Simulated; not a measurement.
## Two inputs for Li2SnP2O7

Cell: a Materials Project structure (computed, not necessarily an observed phase), taken as it stands.

Space group P-1 (No. 2); a = 5.3713, b = 7.0201, c = 8.9456 Å, α = 108.20°, β = 93.25°, γ = 110.70°.

| site | Wyckoff | site symmetry | x | y | z |
| --- | --- | --- | --- | --- | --- |
| Li1 | 2i | 1 | 0.8985 | 0.6787 | 0.9973 |
| Li2 | 2i | 1 | 0.3568 | 0.6191 | 0.7712 |
| Sn | 2i | 1 | 0.1350 | 0.1241 | 0.3516 |
| P7 | 2i | 1 | 0.4798 | 0.8427 | 0.1447 |
| P8 | 2i | 1 | 0.7641 | 0.3848 | 0.6439 |
| O11 | 2i | 1 | 0.0206 | 0.3564 | 0.6916 |
| O12 | 2i | 1 | 0.7012 | 0.3629 | 0.9941 |
| O13 | 2i | 1 | 0.3666 | 0.0221 | 0.1685 |
| O14 | 2i | 1 | 0.6752 | 0.3408 | 0.4679 |
| O16 | 2i | 1 | 0.7649 | 0.6095 | 0.7559 |
| O17 | 2i | 1 | 0.4826 | 0.7943 | 0.3116 |
| O21 | 2i | 1 | 0.7812 | 0.9222 | 0.1315 |

One atom of each set is listed.

Reference run. Method: Kohn–Sham DFT, PBE, plane waves and PAW, scalar-relativistic, 420 eV cutoff, Γ-centred 5×4×3 k-points, Fermi–Dirac smearing 0.02 eV.

**Question.** The input is changed as follows: `scf.occupations`: {method: fermi_dirac, width: 0.02} → {method: methfessel_paxton, width: 5.0}; `scf.max_iter`: not typed → 75. What happens to V_zz (10²¹ V/m²) and η?

**Answer.** 

| site | V_zz reference | η reference | V_zz changed | η changed |
| --- | --- | --- | --- | --- |
| Li1 | -0.097 | 0.69 | -0.12 | 0.72 |
| Li2 | 0.20 | 0.51 | 0.24 | 0.49 |
| Sn | -15.45 | 0.07 | 5.82 | 0.10 |
| P7 | 5.12 | 0.28 | 5.63 | 0.23 |
| P8 | 5.79 | 0.78 | 6.50 | 0.71 |
| O11 | 8.05 | 0.22 | 6.58 | 0.06 |
| O12 | 8.05 | 0.19 | 7.26 | 0.11 |
| O13 | 9.40 | 0.50 | 8.92 | 0.41 |
| O14 | 8.38 | 0.28 | 7.13 | 0.25 |
| O16 | 8.20 | 0.56 | 8.06 | 0.48 |
| O17 | 12.41 | 0.56 | 13.10 | 0.51 |
| O21 | 9.08 | 0.39 | 8.57 | 0.34 |

The largest change of V_zz along a kept axis is on O11, from 8.05 to 6.58. The whole tensor moves most on Sn, by 13.03 along its most changed direction. In per cent, |V_zz| changes by +10 to +12 on P, -18 to +6 on O (all sites that start above 0.5, bar those whose gradient vanishes or changes sign or whose main axis turns by over 40°). Where |V_zz| stays above 0.1 and the axes keep their order, η moves most on O11, from 0.22 to 0.06. On Sn the largest principal value lies along another axis in the second run, so the two V_zz can't be compared directly. At these positions the changed run has forces up to 1.2 eV/Å, so its atoms aren't at their own equilibrium. Its pressure is -6 GPa, against 0 GPa in the reference run. SCF iterations: 8 and 8. The changed input holds a smearing of electronvolts, so its numbers aren't properties of the crystal.

On the reference run: The largest force is 0.3 eV/Å, so the atoms aren't at the calculated equilibrium and relaxing them would move these values. Without spin–orbit coupling (the program notes it for Sn) the gradients can shift by some per cent, and by up to a factor of two, as the program warns. With these PAW files V_zz is typically within 2 to 3 % of all-electron values, but misses above 10 % occur on Li.

Run times: of two timed runs behind this (inputs of 24 atoms), the shorter needed 53 s of wall time and the longer 84 s, on one thread of Intel Xeon 6975P-C (Granite Rapids). Launch command: `dft run input.yaml --threads 1 --pin off --max-ram 2560MiB --backend cpu --events-out ev --progress --plain --runs-dir out`. The hosts were shared, and the program was a development build.
